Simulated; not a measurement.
Molecular dynamics on a 1×1×1 supercell (4 atoms) of PbSe (wurtzite), relaxed with r2SCAN. Forces come from PBEsol in a PAW code: Langevin thermostat and barostat (NPT), 800 K, steps of 1.5 fs. Computed, non-magnetic; the trajectory is short and the cell small, so nothing here is a converged average. The structure comes from a prototype and may be hypothetical.

```yaml
crystal:
  lattice:
    - [5.1741442664, 0.0, 0.0]
    - [-2.5870721332, 4.4809403775, 0.0]
    - [0.0, 0.0, 6.214775715]
  atoms:
    - { symbol: Pb, position: [0.3333333333, 0.6666666667, -0.0648971074] }
    - { symbol: Pb, position: [0.6666666667, 0.3333333333, 0.4351028926] }
    - { symbol: Se, position: [0.3333333333, 0.6666666667, 0.4398971074] }
    - { symbol: Se, position: [0.6666666667, 0.3333333333, 0.9398971074] }
kpoints:
  mp_grid: { grid: [6, 6, 2] }
hamiltonian:
  xc: pbesol
scf:
  occupations: { method: fermi_dirac, width: 0.069 }
md:
  ensemble: npt_langevin
  temperature: 800
  timestep: 1.5
  n_steps: 20
  initial_velocities: maxwell_boltzmann
  seed: 7788
```

Run as `dft run input.yaml --threads 4 --pin off --max-ram 3686MiB --backend cpu --events-out ev --progress --plain --runs-dir out`. It took 95 s on 4 threads of Arm Neoverse V1, on a shared host; peak host memory 0.63 GiB.

```tsv
step	t (fs)	T (K)	free energy F from step 0 (meV/atom)	kinetic energy (meV/atom)	pressure (GPa)	volume (Å³/atom)	largest force (eV/Å)
0	0	600	0.0	77.6	-0.28	36.02	0.02
1	1.5	674	0.0	87.1	-0.24	36.01	0.04
2	3	765	0.0	98.9	-0.20	36.01	0.06
3	4.5	717	0.1	92.7	-0.22	36.02	0.09
4	6	871	0.3	112.5	-0.15	36.02	0.12
5	7.5	797	0.5	103.0	-0.14	36.00	0.15
6	9	742	0.7	95.9	-0.11	35.96	0.18
7	10.5	657	1.0	85.0	-0.09	35.93	0.21
8	12	574	1.4	74.2	-0.06	35.88	0.24
9	13.5	638	1.8	82.5	0.03	35.84	0.26
10	15	656	2.3	84.7	0.10	35.81	0.29
11	16.5	738	2.9	95.4	0.18	35.79	0.33
12	18	731	3.7	94.5	0.21	35.78	0.36
13	19.5	697	4.3	90.1	0.23	35.78	0.38
14	21	634	5.0	81.9	0.21	35.80	0.41
15	22.5	667	5.7	86.3	0.24	35.81	0.43
16	24	704	6.5	91.0	0.27	35.82	0.45
17	25.5	754	7.4	97.5	0.30	35.83	0.48
18	27	754	8.5	97.5	0.30	35.86	0.50
19	28.5	674	9.6	87.1	0.26	35.89	0.53
20	30	781	11.0	100.9	0.28	35.94	0.56
```

The temperature starts at 600 K, is lowest at step 8 (574 K, 12 fs) and ends at 781 K. The first value is 3/4 of the setting, since velocities are drawn without the motion of the centre of mass and T is counted over all atoms.

Positions (Å) and forces (eV/Å) at step 20:
```
cell (Å): 5.170 0.000 0.000; -2.585 4.477 0.000; 0.000 0.000 6.210
Pb   0.091   2.937  -0.390    -0.358   0.416  -0.106
Pb   2.562   1.467   2.645     0.034   0.074   0.036
Se  -0.019   2.990   2.799    -0.009  -0.138   0.090
Se   2.569   1.614   5.933     0.333  -0.352  -0.020
```
